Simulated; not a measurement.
Yb (fcc (Cu type)), relaxed with r²SCAN+D4 (plane waves, PAW): a = b = c = 5.1771 Å, α = β = γ = 90.00°.

The same phase is relaxed and computed with PBE+D3(BJ) in the same code. What is the cell now?

a = 5.090 Å, b = 5.090 Å, c = 5.090 Å, α = 90.00°, β = 90.00°, γ = 90.00°.

Caveat: both methods make the cell far too small (measured: a = 5.49 Å). Both runs ended non-magnetic, as expected for divalent Yb with its filled 4f shell. All cells were relaxed under the symmetry of their starts (and spin orders); stability against distortions was not tested throughout. No Hubbard U is applied. Scalar-relativistic: spin–orbit coupling is off unless named, which matters more the heavier the elements.

Potentials: the later of the program's two PAW sets.

The program is a plane-wave DFT code.
